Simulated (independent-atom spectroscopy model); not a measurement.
X-ray reflectivity of C / SiO₂

Simulated: specular X-ray reflectivity by Parratt recursion with Névot-Croce roughness and Henke factors; no beam divergence or background; θ is the grazing angle of incidence, not 2θ. Photon energy 10000 eV; layers from the top.

```csv
layer,density (g/cm³),thickness (nm),roughness of its top (nm)
C,2.05,13.1,0.48
SiO₂,2.2,substrate,0.76
```

| θ (°) | log₁₀ R |
| --- | --- |
| 0.1 | 0.00 |
| 0.15 | 0.00 |
| 0.2 | -1.18 |
| 0.25 | -1.72 |
| 0.3 | -2.02 |
| 0.35 | -2.36 |
| 0.4 | -2.71 |
| 0.45 | -2.99 |
| 0.5 | -3.14 |
| 0.55 | -3.27 |
| 0.6 | -3.45 |
| 0.65 | -3.68 |
| 0.7 | -3.87 |
| 0.75 | -3.98 |
| 0.8 | -4.06 |
| 0.85 | -4.19 |
| 0.9 | -4.36 |
| 0.95 | -4.53 |
| 1 | -4.64 |
| 1.05 | -4.71 |
| 1.1 | -4.80 |
| 1.15 | -4.94 |
| 1.2 | -5.09 |
| 1.25 | -5.20 |
| 1.3 | -5.29 |
| 1.35 | -5.37 |
| 1.4 | -5.48 |
| 1.45 | -5.61 |
| 1.5 | -5.73 |
| 1.55 | -5.82 |
| 1.6 | -5.91 |
| 1.65 | -6.01 |
| 1.7 | -6.13 |
| 1.75 | -6.24 |
| 1.8 | -6.35 |
| 1.85 | -6.44 |
| 1.9 | -6.54 |
| 1.95 | -6.65 |
| 2 | -6.76 |
| 2.05 | -6.87 |

The reflectivity stays below one half from 0.2° on. Away from its ends the grid shows no minima deeper than 0.02 in log₁₀ R, and log₁₀ R is -6.9 at 2.05°.
